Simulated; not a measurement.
**Relaxing SiNi4Ge**

All numbers below come from an electronic-structure code, DFT PBEsol, scalar-relativistic, plane waves, PAW. (420 eV cutoff, 10×8×6 k-mesh, Gaussian smearing of 0.10 eV, no spin polarisation)

What was changed: 2 of 4 Ge sites taken by Si, cell and atoms relaxed.

Command:

```bash
dft run input.yaml --threads 2 --pin off --max-ram 5120MiB --backend cpu --events-out ev --progress --plain --runs-dir out
```

Input:

```yaml
crystal:
  lattice:
    - [-1.9601141545, 3.3950173043, 0.0]
    - [0.0, 0.0, 4.9652122696]
    - [5.8803424637, 3.3950173043, 0.0]
  atoms:
    - { symbol: Ni, position: [0.0, 0.25, 0.3333333333] }
    - { symbol: Ni, position: [0.5, 0.25, 0.8333333333] }
    - { symbol: Ni, position: [0.5, 0.75, 0.1666666667] }
    - { symbol: Ni, position: [1.0, 0.75, 0.6666666667] }
    - { symbol: Ni, position: [1.0, 0.0, 0.0] }
    - { symbol: Ni, position: [0.5, 0.0, 0.5] }
    - { symbol: Ni, position: [1.0, 0.5, 0.0] }
    - { symbol: Ni, position: [0.5, 0.5, 0.5] }
    - { symbol: Si, position: [0.0, 0.75, 0.3333333333] }
    - { symbol: Ge, position: [0.5, 0.75, 0.8333333333] }
    - { symbol: Ge, position: [0.5, 0.25, 0.1666666667] }
    - { symbol: Si, position: [1.0, 0.25, 0.6666666667] }
basis:
  ecutwfc: 420
kpoints:
  mp_grid: { grid: [10, 8, 6] }
hamiltonian:
  xc: pbesol
scf:
  occupations: { method: gaussian, width: 0.1 }
output:
  forces: true
  stress: true
  eigenvalues: true
relax:
  adjacent_minimum: "off"
  f_tol: 0.015
  max_steps: 60
  cell: { stress_tol: 0.15 }
```

F is the free energy. Steps run on the plane waves of an earlier cell, but the last one, and at times one on the way, on a freshly chosen basis, so a repeated geometry can differ a little in energy.

Steps:

```csv
step,F − F(1) (eV),largest force component (eV/Å),V (Å³/atom),P (GPa)
1,0.0000,0.475,11.014,0.15
2,-0.0272,0.317,11.018,0.00
3,-0.0504,0.019,11.004,0.30
4,-0.0500,0.012,11.046,-0.54
5,-0.0507,0.002,11.017,0.02
6,-0.0507,0.002,11.017,0.02
```

Relaxed structure:

```xyz
12
Lattice="-1.9583 3.3918 0.0000 0.0000 0.0000 4.9666 5.8859 3.3982 0.0000" Properties=species:S:1:pos:R:3 pbc="T T T"
Ni    2.0048    1.1575    1.2417
Ni    3.8865    4.5051    1.2417
Ni    0.0412    2.2850    3.7250
Ni    1.9229    5.6326    3.7250
Ni   -1.9583    3.3918    0.0000
Ni    1.9638    3.3950    0.0000
Ni   -1.9583    3.3918    2.4833
Ni    1.9638    3.3950    2.4833
Si    1.9532    1.1277    3.7250
Ge    3.9355    4.5334    3.7250
Ge   -0.0078    2.2567    1.2417
Si    1.9745    5.6624    1.2417
```

It takes space group Pmma (No. 51, orthorhombic). Conventional cell: a = 4.967 Å, b = 3.917 Å, c = 6.796 Å, α = 90.00°, β = 90.00°, γ = 90.00°. Ni (site symmetry mm2) is surrounded by 3 Si at 2.23 to 2.48 Å and 2 Ge at 2.29 Å and 6 Ni at 2.56 to 2.63 Å. Ni (site symmetry mm2) has 2 Si at 2.23 Å and 3 Ge at 2.30 to 2.48 Å and 6 Ni at 2.54 to 2.60 Å as nearest neighbours. Ni (site symmetry 2/m) is surrounded by 8 Ni at 2.48 to 2.63 Å and 2 Si at 2.57 Å and 4 Ge at 2.58 Å. Ni (site symmetry 2/m) is surrounded by 8 Ni at 2.48 to 2.56 Å and 4 Si at 2.59 Å and 2 Ge at 2.59 Å. Ge (site symmetry mm2) has 11 Ni at 2.29 to 2.59 Å as nearest neighbours.

The run converged. 

Run time: a run of the PBEsol cell relaxation behind this (12 atoms in its input) took 6.3 min of wall time on 2 threads of Intel Xeon Platinum 8488C (Sapphire Rapids), with a peak memory of 1.4 GiB. The host was shared, and the program was a development build.
